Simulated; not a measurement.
Relaxed AlOs (CsCl type):

```
AlOs
1.0
    5.94593     0.00000     0.00000
    2.97296     2.97296     0.00000
    0.00000     0.00000     2.97296
Al Os
2 2
Direct
  0.00000   0.00000   0.00000
  0.50000   0.00000   0.00000
  0.00000   0.50000   0.50000
  0.50000   0.50000   0.50000
```

A phonon eigenvector at M = (0.5, 0.5, 0.0) is frozen into this cell: atom i moves by Q times the vector below, so Q is the largest atomic displacement, in Å. The cell is held. It is one choice among 2 degenerate patterns. (q is in reciprocal vectors of the primitive cell; the cell shown is doubled to hold the pattern.)

```json
[
 {"atom": "Al1", "x": "0.000", "y": "1.000", "z": "0.000"},
 {"atom": "Al2", "x": "0.000", "y": "-1.000", "z": "0.000"},
 {"atom": "Os3", "x": "-0.154", "y": "0.000", "z": "0.000"},
 {"atom": "Os4", "x": "0.154", "y": "0.000", "z": "0.000"}
]
```

Calculation: LDA (plane waves to 420 eV, PAW, scalar-relativistic). k mesh 16×16×16 (Γ-centred), Fermi-Dirac smearing 0.05 eV. With partly filled bands, energies and forces of such displacements shift with the k mesh and the smearing. AlOs is run without spin polarisation. AlOs was relaxed with its symmetry unable to fall. Spin-orbit coupling is left out, though Os is heavy. This structure of AlOs comes from the Materials Project and wasn't matched to a measured cell, so whether it has been observed is unchecked.

```json
[
 {"Q (Å)": "-0.180", "−dE/dQ from forces (eV/Å)": "6.036"},
 {"Q (Å)": "-0.150", "−dE/dQ from forces (eV/Å)": "4.914"},
 {"Q (Å)": "-0.120", "−dE/dQ from forces (eV/Å)": "3.857"},
 {"Q (Å)": "-0.090", "−dE/dQ from forces (eV/Å)": "2.851"},
 {"Q (Å)": "-0.060", "−dE/dQ from forces (eV/Å)": "1.881"},
 {"Q (Å)": "-0.030", "−dE/dQ from forces (eV/Å)": "0.935"},
 {"Q (Å)": "0.000", "−dE/dQ from forces (eV/Å)": "0.000"},
 {"Q (Å)": "0.030", "−dE/dQ from forces (eV/Å)": "-0.935"},
 {"Q (Å)": "0.060", "−dE/dQ from forces (eV/Å)": "-1.881"},
 {"Q (Å)": "0.090", "−dE/dQ from forces (eV/Å)": "-2.851"},
 {"Q (Å)": "0.120", "−dE/dQ from forces (eV/Å)": "-3.857"},
 {"Q (Å)": "0.150", "−dE/dQ from forces (eV/Å)": "-4.914"},
 {"Q (Å)": "0.180", "−dE/dQ from forces (eV/Å)": "-6.036"}
]
```

Question: What harmonic wavenumber does the curvature at Q = 0 give?

Answer: 367 cm⁻¹. E″ = 31.10 eV/Å², M = Σ mᵢ|uᵢ|² = 63.0 u, ν̃ = 521.5·√(|E″|/M).

(A displaced cell: forces are minus the slopes of the energy, force constants its curvatures, and phonons follow from these.)
